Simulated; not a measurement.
**Vacancy hop by nudged elastic band: LaB₂Rh₃**

The input file (plane waves):

```yaml
crystal:
  lattice:
    - [5.52575, 0.0, 0.0]
    - [-2.762875, 4.785442, 0.0]
    - [0.0, 0.0, 6.33098]
  atoms:
    - { symbol: Rh, position: [0.49763233, 0.00403152, 0.24979811] }
    - { symbol: Rh, position: [0.49896897, 0.49736315, 0.2534274] }
    - { symbol: Rh, position: [-0.00057784, 0.50183486, 0.25137763] }
    - { symbol: La, position: [0.00524055, -7.479e-05, -0.00127896] }
    - { symbol: B, position: [0.33297479, 0.66790953, -0.00743551] }
    - { symbol: B, position: [0.66682565, 0.32691013, 0.00034054] }
    - { symbol: Rh, position: [0.49828806, 0.00304273, 0.7510798] }
    - { symbol: Rh, position: [0.49864039, 0.49909004, 0.74776934] }
    - { symbol: Rh, position: [0.00036997, 0.50304968, 0.75014448] }
    - { symbol: La, position: [0.00266, -0.00297005, 0.49986795] }
    - { symbol: B, position: [0.33128954, 0.66742626, 0.50171207] }
kpoints:
  mp_grid: { grid: [3, 3, 2] }
magnetization:
  spin_polarized: false
scf:
  occupations: { method: cold, width: 0.15 }
hamiltonian:
  pseudopotentials: { kind: paw }
  xc: pbe
basis:
  ecutwfc: 420
neb:
  images: 3
  relax_end_points: true
  climbing: true
  f_tol: 0.05
  max_iterations: 40
  order_check: false
  final_atoms:
    - { symbol: Rh, position: [0.49763233, 0.00403152, 0.24979811] }
    - { symbol: Rh, position: [0.49896897, 0.49736315, 0.2534274] }
    - { symbol: Rh, position: [-0.00057784, 0.50183486, 0.25137763] }
    - { symbol: La, position: [0.00524055, -7.479e-05, -0.00127896] }
    - { symbol: B, position: [0.33297479, 0.66790953, -0.00743551] }
    - { symbol: B, position: [0.67093281, 0.33453037, 0.49769682] }
    - { symbol: Rh, position: [0.49828806, 0.00304273, 0.7510798] }
    - { symbol: Rh, position: [0.49864039, 0.49909004, 0.74776934] }
    - { symbol: Rh, position: [0.00036997, 0.50304968, 0.75014448] }
    - { symbol: La, position: [0.00266, -0.00297005, 0.49986795] }
    - { symbol: B, position: [0.33128954, 0.66742626, 0.50171207] }
```

Run with:

```bash
dft run input.yaml --threads 4 --pin off --max-ram 8192MiB --backend cpu --events-out ev --progress --plain --runs-dir out
```

Origin of the cell: a database entry, scaled a little.

The cell is 1×1×2 cells of LaB2Rh3 with one B taken out; atom 6 (B) hops into the empty site, 3.15 Å away before the end points are relaxed. All atoms were shaken by about 0.02 Å first.

Output (shortened):

```
Warning: neb: disabling space-group detection — the band's intermediate images generally break the endpoint symmetry, so no spatial operation reduces the k-mesh or symmetrises the density, ex […]
Pseudopotentials: kind: paw
Pseudopotential: Rh, paw, valence charge 17, recommended cutoff 420 eV (normal), Rh.paw
Pseudopotential: La, paw, valence charge 11, recommended cutoff 420 eV (normal), La.paw
Pseudopotential: B, paw, valence charge 3, recommended cutoff 420 eV (normal), B.paw
Functional definition: PBE
  exchange = pbe_x(kappa = kappa, mu = beta*pi^2/3)
  correlation = pbe_c(beta = beta)
parallel-image band execution: 2 concurrent image workers
NEB image 0
Crystal: 11 atoms, lattice volume = 167.411 Å³
Basis set: ecut = 420 eV, 3267 PW (Γ), exchange–correlation on 80×80×90 points (8 copies of the dense FFT grid, shifted against one another)
[… 9 lines left out …]
Initial density: superposition of atomic densities (neutral atoms: chi_scale 0, normalization atom), corrected by the library's trained network
Functional: x = pbe(κ = 0.804, μ = 0.219515), c = pbe(β = 0.066725)
SCF iter   1: F=—  HF=-51391.859410 eV  Δρ=1.02e-2  dr2=1.60e-1
SCF iter   2: F=—  HF=-51391.841435 eV  S|Δr|=    0.00e0  Δρ=3.74e-3  dr2=1.93e-2  defer=1
SCF iter   3: F=—  HF=-51391.839269 eV  S|Δr|=    0.00e0  Δρ=1.03e-3  dr2=1.80e-3  defer=1
[… 2 lines left out …]
SCF iter   6: F=—  HF=-51391.839273 eV  S|Δr|=    0.00e0  Δρ=4.37e-5  dr2=3.69e-6  defer=6
SCF iter   7: F=—  HF=-51391.839273 eV  S|Δr|=    0.00e0  Δρ=1.37e-5  dr2=3.15e-7  defer=9
SCF iter   8: F=-51391.839273 eV  HF=-51391.839273 eV  S|Δr|=    0.00e0  Δρ=3.98e-6  dr2=4.05e-8
NEB iter   1: max|band force component| = 1.164e1 eV/Å  barrier→ = 7.1940 eV  barrier← = 7.1940 eV  Δτ_max = 0.2000 Å  (44 SCF iters)
NEB iter   2: max|band force component| = 2.998e0 eV/Å  barrier→ = 4.5213 eV  barrier← = 4.5213 eV  Δτ_max = 0.1761 Å  (28 SCF iters)
NEB iter   3: max|band force component| = 4.679e-1 eV/Å  barrier→ = 3.9463 eV  barrier← = 3.9464 eV  CI = image 2  Δτ_max = 0.0238 Å  (27 SCF iters)
NEB iter   4: max|band force component| = 1.938e-1 eV/Å  barrier→ = 3.9287 eV  barrier← = 3.9287 eV  CI = image 2  Δτ_max = 0.0106 Å  (20 SCF iters)
NEB iter   5: max|band force component| = 3.580e-2 eV/Å  barrier→ = 3.9273 eV  barrier← = 3.9273 eV  CI = image 2  Δτ_max = 0.0000 Å  (18 SCF iters)
--- NEB band (5 images, 5 band iterations, 137 SCF iterations, 48 more in tests of the images' electronic states and relaxations of end points) ---
  forward barrier  = 3.927269 eV
  backward barrier = 3.927284 eV
  lagrangian_above_aufbau_ev (what the smearing adds, to first order; not taken off the barriers): saddle image +0.004501 eV, end points -0.025136 and -0.025133 eV
  climbing image's point = of an order that was not read
  energies are F+E_penalty+E_count in eV, relative to image 0
  image     s (Å)  Δ vs image 0  max|band force component| (eV/Å)
      0    0.0000      0.000000                                 —
      1    0.7985      1.629131                          3.580e-2
  *   2    1.5969      3.927269                          2.605e-2
      3    2.3958      1.627455                          3.572e-2
      4    3.1947     -0.000015                                 —
```

The converged band:

| image | path over all atoms (Å) | ΔF (eV) | B x | y | z (Å) |
| --- | --- | --- | --- | --- | --- |
| 0 | 0.00 | 0.000 | 2.76 | 1.60 | 0.00 |
| 1 | 0.80 | 1.629 | 2.76 | 1.60 | 0.76 |
| 2 | 1.60 | 3.927 | 2.76 | 1.60 | 1.58 |
| 3 | 2.40 | 1.627 | 2.76 | 1.60 | 2.40 |
| 4 | 3.19 | 0.000 | 2.76 | 1.60 | 3.16 |

Relaxed start, forces in eV/Å:

```xyz
11
Lattice="5.526 0.000 0.000 -2.763 4.785 0.000 0.000 0.000 6.331" Properties=species:S:1:pos:R:3:forces:R:3 pbc="T T T" image=0
Rh    2.763   -0.013    1.525    0.001    0.002    0.002
Rh    1.369    2.400    1.525    0.001    0.000    0.001
Rh   -1.370    2.401    1.526   -0.003   -0.003   -0.006
La   -0.002    0.000   -0.003    0.003    0.001    0.004
B    -0.001    3.190   -0.002   -0.004    0.000    0.000
B     2.762    1.595   -0.001    0.000    0.003   -0.001
Rh    2.761   -0.013    4.802    0.001    0.001    0.000
Rh    1.368    2.400    4.802    0.004   -0.001   -0.002
Rh   -1.371    2.400    4.801   -0.001   -0.001    0.006
La    0.000    0.001    3.163   -0.001   -0.001    0.000
B     0.000    3.190    3.164   -0.002    0.001   -0.003
```

Highest image (2), forces in eV/Å:

```xyz
11
Lattice="5.526 0.000 0.000 -2.763 4.785 0.000 0.000 0.000 6.331" Properties=species:S:1:pos:R:3:forces:R:3 pbc="T T T" image=2
Rh    2.762   -0.182    1.580    0.000    0.001    0.000
Rh    1.221    2.487    1.580    0.001   -0.001    0.000
Rh   -1.222    2.487    1.581   -0.002   -0.001    0.001
La   -0.001    0.002   -0.058    0.000    0.000    0.008
B    -0.001    3.192   -0.190    0.000    0.000   -0.026
B     2.762    1.597    1.580    0.000    0.001    0.000
Rh    2.762    0.042    4.746    0.000    0.000    0.000
Rh    1.415    2.375    4.746    0.000    0.000    0.000
Rh   -1.417    2.375    4.746    0.000    0.000    0.000
La   -0.001    0.002    3.218    0.000    0.000   -0.008
B    -0.001    3.192    3.351    0.000    0.000    0.026
```

Relaxed end, forces in eV/Å:

```xyz
11
Lattice="5.526 0.000 0.000 -2.763 4.785 0.000 0.000 0.000 6.331" Properties=species:S:1:pos:R:3:forces:R:3 pbc="T T T" image=4
Rh    2.762   -0.010    1.635    0.000    0.000    0.001
Rh    1.369    2.403    1.635    0.000    0.000    0.001
Rh   -1.370    2.403    1.635    0.001    0.001    0.001
La   -0.001    0.004   -0.003    0.000    0.000    0.000
B     0.000    3.194   -0.003   -0.001    0.000    0.000
B     2.762    1.599    3.162    0.000    0.000    0.000
Rh    2.762   -0.010    4.689    0.000   -0.001   -0.001
Rh    1.369    2.404    4.689    0.000    0.000   -0.001
Rh   -1.370    2.403    4.689    0.001    0.000   -0.001
La   -0.001    0.004    3.162    0.000    0.000   -0.001
B     0.000    3.194    3.162   -0.001   -0.001    0.000
```

Barrier of this path: 3.93 eV forwards, 3.93 eV backwards, after 5 band iterations.

Caveats: no moments, though an odd count or open d shells may carry them; no spin-orbit coupling, though heavy elements are present; the k mesh is coarse if the cell is a metal; a small cell with a neutral vacancy and no spin, whose shape can make like sites unlike; the cell is held at a rescaled volume, and strain moves barriers; the hop was drawn among near neighbours and need not be the easiest path; few images and a loose tolerance, and neither the top nor the ends were tested for their order.

The run took 73 s on 4 threads of Intel(R) Xeon(R) Platinum 8488C (Sapphire Rapids), on a shared host, peak memory 1.1 GiB, from the program's own first density.
